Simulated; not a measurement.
According to the unnamed program at the PBEsol level (PAW), GaIr3N in the anti-perovskite structure (Pm-3m) relaxes to a = 4.046 Å. Ga has 12 nearest neighbours from 2.86 Å (cuboctahedral); N has 6 nearest neighbours from 2.02 Å (octahedral). Its formation energy from the elements is 52 kJ/mol-atom, with no fitted shifts.

Electronic character: metallic (no gap). Gap from PBEsol with spin–orbit coupling: none (metallic). The magnetic state found is non-magnetic (starting moments vanished).

An equation-of-state fit gives a bulk modulus of 272 GPa. The relaxed-ion elastic constants in GPa are C11 = 375, C12 = 221, C44 = 22.1. The elastic constants imply a Debye temperature near 215 K. The highest mode at Γ lies at 298 cm⁻¹.

The start of the workflow was typed in or built on a structure type; neither database checked (COD, Materials Project) lists it. Whether it is the stable phase at ambient conditions was not checked. The PBEsol relaxation kept the symmetry of its start. At this level the phase is dynamically unstable (imaginary phonons). The workflow began spin-polarised and lost its moments. The volume moved by 17 % from the start of the relaxation. Its formation energy is positive at this level, so the cell may be metastable or incomplete. As this level gives no gap, shear constants depend on the k-mesh and smearing (Fermi–Dirac, 0.1 eV here). As this level gives no gap, phonon frequencies hold no LO–TO term and depend on the k-mesh and smearing (Fermi–Dirac, 0.1 eV here). The references are the lowest solids computed at this level, not always the standard phases (solids in place of the gases). Spin–orbit coupling is left out wherever it is not named.

Potentials: the later of the program's two PAW sets.
